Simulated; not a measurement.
MgS:
```yaml
crystal:
  lattice:
    - [0.00000, 2.56453, 2.56453]
    - [2.56453, 0.00000, 2.56453]
    - [2.56453, 2.56453, 0.00000]
  atoms:
    - { symbol: S, position: [0.00000, 0.00000, 0.00000] }
    - { symbol: Mg, position: [0.50000, 0.50000, 0.50000] }
```

x, y and z are the axes in which the lattice vectors are written.

Question: Give the high-frequency dielectric tensor and the Born effective charge tensors of the independent atoms from DFPT, the unnamed program at the LDA level (PAW).

Answer: 
ε∞:
```
5.59  0.00  0.00
0.00  5.59  0.00
0.00  0.00  5.59
```
Z* of atom 1 (S), rows: field, columns: displacement, in e:
```
-2.29   0.00   0.00
 0.00  -2.29   0.00
 0.00   0.00  -2.29
```
Z* of atom 2 (Mg), rows: field, columns: displacement, in e:
```
2.29  0.00  0.00
0.00  2.29  0.00
0.00  0.00  2.29
```

Space group Fm-3m (rock salt). The cell was relaxed with LDA under the symmetry of its start; phonons on a q-mesh show no instability.

Potentials: the later of the program's two PAW sets.
